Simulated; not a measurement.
Starting cell, TiPbO₃ (tetragonal-perovskite type, space group P4mm):

```yaml
crystal:
  lattice:
    - [7.67684, 0.00000, 0.00000]
    - [3.83842, 3.83842, 0.00000]
    - [0.00000, 0.00000, 4.78436]
  atoms:
    - { symbol: Ti, position: [0.00000, 0.50000, 0.48117] }
    - { symbol: Ti, position: [0.50000, 0.50000, 0.48117] }
    - { symbol: Pb, position: [0.00000, 0.00000, 0.04019] }
    - { symbol: Pb, position: [0.50000, 0.00000, 0.04019] }
    - { symbol: O, position: [0.00000, 0.50000, 0.84483] }
    - { symbol: O, position: [0.50000, 0.50000, 0.84483] }
    - { symbol: O, position: [0.25000, 0.00000, 0.36990] }
    - { symbol: O, position: [0.75000, 0.00000, 0.36990] }
    - { symbol: O, position: [0.75000, 0.50000, 0.36990] }
    - { symbol: O, position: [0.25000, 0.50000, 0.36990] }
```

The atoms are displaced by Q × the pattern below (from a DFPT mode at M = (0.5, 0.5, 0.0), largest move 1; Q in Å), at fixed cell. (q is in reciprocal vectors of the primitive cell; the cell shown is doubled to hold the pattern.)

| atom | x | y | z |
|---|---|---|---|
| Ti1 | 0.000 | 0.000 | -0.955 |
| Ti2 | 0.000 | 0.000 | 0.955 |
| O5 | 0.000 | 0.000 | -1.000 |
| O6 | 0.000 | 0.000 | 1.000 |
| O7 | 0.000 | -0.209 | 0.000 |
| O8 | 0.000 | 0.209 | 0.000 |
| O9 | -0.209 | 0.000 | 0.000 |
| O10 | 0.209 | 0.000 | 0.000 |

Atoms not listed stay in place.

Level of theory: PBE (plane waves to 420 eV, PAW, scalar-relativistic). k mesh 9×9×7 (Γ-centred), Fermi-Dirac smearing 0.05 eV. E stands for the smeared free energy. Spin-orbit coupling is left out, though Pb is heavy. The PAW data are the program's earlier set. TiPbO3 is run without spin polarisation. TiPbO3 was relaxed with its symmetry unable to fall. ΔE is measured from the undisplaced structure.

```
Q (Å)    ΔE (meV/cell)
-------  -------------
-0.1000          142.0
-0.0833           98.6
-0.0667           63.1
-0.0500       withheld
-0.0333           15.8
-0.0167            3.9
0.0000             0.0
0.0167             3.9
0.0333            15.8
0.0500        withheld
0.0667            63.1
0.0833            98.6
0.1000           142.0
```

### Question
Fit an even polynomial form (powers 2, 4) to the given rows and predict ΔE at Q = 0.0500.

### Answer
Least squares on the 11 given rows: ΔE = (14200)·Q² + (430.4)·Q⁴, in meV/cell with Q in Å; root-mean-square residual 0.06 meV/cell. At 0.0500 the fit gives 35.5 meV/cell; the calculation gives 35.5 meV/cell, the same to the digits shown. The quadratic term alone would give 35.5 meV/cell.

(A displaced cell: forces are minus the slopes of the energy, force constants its curvatures, and phonons follow from these.)
